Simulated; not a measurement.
**ZrAg: computed property card**

ZrAg:
Space group Fm-3m (No. 225); a = b = c = 5.5844 Å, α = β = γ = 90.00°

| atom | site | symmetry | x | y | z |
|---|---|---|---|---|---|
| Ag | 4a | m-3m | 0.0000 | 0.0000 | 0.0000 |
| Zr | 4b | m-3m | 0.5000 | 0.5000 | 0.5000 |
(The calculation used a cell of 2 atoms; values per cell refer to that cell.)

Space group Fm-3m (No. 225), rock salt; conventional cell a = b = c = 5.5844 Å, α = β = γ = 90.00°.

Method: the unnamed program at the PBEsol level (PAW). Structure relaxed to zero pressure with the same functional. Other levels are named where they apply.

**Cell and energy**

- Volume per atom = 21.77 Å³
- Density = 7.59 g/cm³
- Formation energy from the elements (no fitted shifts) = 0.46 eV/atom

**Electronic structure**

- Electronic character: metallic (no gap)
- Density of states at the Fermi level: 1.4 states/eV per atom (mean over ±0.08 eV)
- Gap with spin–orbit coupling: none (metallic)

**Mechanics**

- Bulk modulus (Birch–Murnaghan fit): 103 GPa
- Pressure derivative B′: 4.5
- Elastic constants (relaxed ions, GPa): C11 = 204, C12 = 51.6, C44 = -21.2
- Mechanical stability: unstable (C has a negative eigenvalue)

**Phonons**

Highest zone-centre frequency: 156 cm⁻¹
Zone-centre stability: no imaginary mode at Γ

The start of the workflow was typed in or built on a structure type; neither database checked (COD, Materials Project) lists it. COD files the formula under space group No. 129, so this cell is another polymorph or a model. Whether it is the stable phase at ambient conditions was not checked. The cell was relaxed with PBEsol under the symmetry of its start. The run is not spin-polarised. Its formation energy is positive at this level, so the cell may be metastable or incomplete. As this level gives no gap, shear constants depend on the k-mesh and smearing (Fermi–Dirac, 0.1 eV here). As this level gives no gap, phonon frequencies hold no LO–TO term and depend on the k-mesh and smearing (Fermi–Dirac, 0.1 eV here). The references are the lowest solids computed at this level, not always the standard phases. Spin–orbit coupling is left out wherever it is not named.

Potentials: the earlier of the program's two PAW sets. The files were generated under PBE; for other functionals the program regenerates the frozen cores, and for LDA and PBEsol the local potential too.
